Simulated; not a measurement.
## CoW3 and its competing phases

Level of theory: DFT PBE, scalar-relativistic, plane waves, PAW. All cells share a 420 eV cutoff and Γ-centred k meshes spaced at most about 0.3 Å⁻¹ (about 0.25 or finer for metals, 2π included). Spin is collinear in cells that carry moments; the others ran without spin or lost their moments.

Formation energies are uncorrected and refer to the elements' standard structures at the same level.

All energies are static (0 K, no zero-point motion). These runs have no spin–orbit coupling, which can matter for W. The magnetic state reached may not be the lowest.

The competitors are the elements and 2 reference phases of this chemical system (from databases or known types: Co3W, CoW), relaxed at the same level; some compounds that the Crystallography Open Database lists (Co7W6) aren't among them, so the margin is a lower bound.

The candidate was reached from: Co and W ordered on fcc sites.

```yaml
crystal:
  lattice:
    - [2.68439, 0.00000, 0.00000]
    - [0.00000, 2.68439, 0.00000]
    - [0.00000, 0.00000, 8.20716]
  atoms:
    - { symbol: Co, position: [0.00000, 0.00000, 0.00000] }
    - { symbol: W, position: [0.50000, 0.50000, 0.22125] }
    - { symbol: W, position: [0.00000, 0.00000, 0.50000] }
    - { symbol: W, position: [0.50000, 0.50000, 0.77875] }
```

The lowest competing mixture at this composition:

```json
{"phase": "W", "space group": "-", "source": "element", "share of atoms": "0.6667", "ΔE_f (eV/atom)": "0.000"}
{"phase": "Co3W", "space group": "P6_3/mmc (No. 194)", "source": "COD", "share of atoms": "0.3333", "ΔE_f (eV/atom)": "-0.090"}
```

Q: What are the hull's energy here, the candidate's formation energy and its margin?

A: The hull lies at -0.030 eV/atom, the weighted sum of the last column. The candidate has 0.167 eV/atom, which is at least 197 meV/atom above it (198 meV/atom from unrounded values). The candidate matches no cell in the subsets of the Crystallography Open Database and the Materials Project at hand. Whether it is a true minimum wasn't tested by phonons.
